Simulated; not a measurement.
Here is the system:

Co2C:
```xyz
3
Lattice="2.8699 0.0000 0.0000 -1.4350 2.4854 0.0000 0.0000 0.0000 3.9484" Properties=species:S:1:pos:R:3 pbc="T T T"
C      0.0000     0.0000     0.0000
Co     0.0000     1.6569     0.9137
Co     1.4350     0.8285     3.0347
```
The run is spin-polarised; directions of the spins, atom by atom: 0 ↑ ↑.

This is the r²SCAN-relaxed structure.

### Question
All from DFT-r²SCAN with PAW potentials, unless another level is named. Give the electronic character.

### Answer
metallic (no gap).

### Question
And the formation energy from the elements (no fitted shifts)?

### Answer
38 kJ/mol-atom.

### Question
And the density of states at the Fermi level?

### Answer
0.63 states/eV per atom (mean over ±0.08 eV).

Space group P-3m1. The cell is a constructed one: a structure type filled with these elements; neither database checked (COD, Materials Project) lists it. COD files the formula under space group No. 58. Its standing as an ambient phase is unchecked. Symmetry was held in the r²SCAN relaxation; its stability against distortions is not shown here. The final state is ferromagnetic, chosen from 2 collinear starts compared on coarse meshes (ties went to the first, and starts can fall back to one state), not a proven ground state. Other orbital occupations within this spin state were not tried. The references are the lowest solids computed at this level, not always the standard phases.

Potentials: the earlier of the program's two PAW sets. The files were generated under PBE; for other functionals the program regenerates the frozen cores, and for LDA and PBEsol the local potential too.
